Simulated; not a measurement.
InPd (CsCl type), relaxed with PBEsol (plane waves, PAW): a = b = c = 3.2469 Å, α = β = γ = 90.00°.

| Item | Value |
|---|---|
| ΔH_f (eV/atom) | -0.53 |
| B₀ by P(V) fit (GPa) | 135 |

The same phase is relaxed and computed with PBE in the same code. What are the cell and these values now?

a = b = c = 3.3051 Å, α = β = γ = 90.00°.

- ΔH_f (eV/atom) = -0.49
- B₀ by P(V) fit (GPa) = 110

All cells were relaxed under the symmetry of their starts (and spin orders); stability against distortions was not tested throughout. Named crystals with no word on spin ran without spin polarisation. Spin–orbit coupling is left out wherever it is not named.

Potentials: the earlier of the program's two PAW sets. The files were generated under PBE; for other functionals the program regenerates the frozen cores, and for LDA and PBEsol the local potential too.

The program is a plane-wave DFT code.

Formation energies count from the lowest solids of the elements computed at the same level, not from gases.
